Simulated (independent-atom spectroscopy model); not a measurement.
# Photoelectron survey of CaTi₂O₄

Material: CaTi₂O₄, density 4.363 g/cm³ (from a cell in the Crystallography Open Database). Simulated survey. Each area is atoms × Dirac-Hartree-Slater cross section × dipole angular factor (unpolarised light) × TPP-2M mean free path, with flat transmission and tabulated elemental binding energies, so there are no chemical shifts. The TPP-2M gap parameter is set to 0, which shortens the paths if the solid is an insulator. Listed are full shells bound by more than 14 eV, with kinetic energy above 150 eV and area above 1 % of the strongest (a doublet is listed only if both partners pass the cuts on binding and kinetic energy, and then whole if its stronger partner passes 1 %); Auger lines and the 2s levels of N, O and F are left out, and shallow levels are bands in real solids.

Conditions: photon energy 1486.7 eV, 90° between source and analyser.

| binding energy (eV) | assignment | relative intensity |
| --- | --- | --- |
| 25.4 | Ca 3p | 5.3 |
| 32.6 | Ti 3p | 17.1 |
| 44.3 | Ca 3s | 4.1 |
| 58.7 | Ti 3s | 11.0 |
| 346.2 | Ca 2p3/2 | 28.8 |
| 349.7 | Ca 2p1/2 | 14.8 |
| 438.4 | Ca 2s | 24.2 |
| 453.8 | Ti 2p3/2 | 83.7 |
| 460.2 | Ti 2p1/2 | 42.9 |
| 532.0 | O 1s | 100.0 |
| 560.9 | Ti 2s | 55.0 |
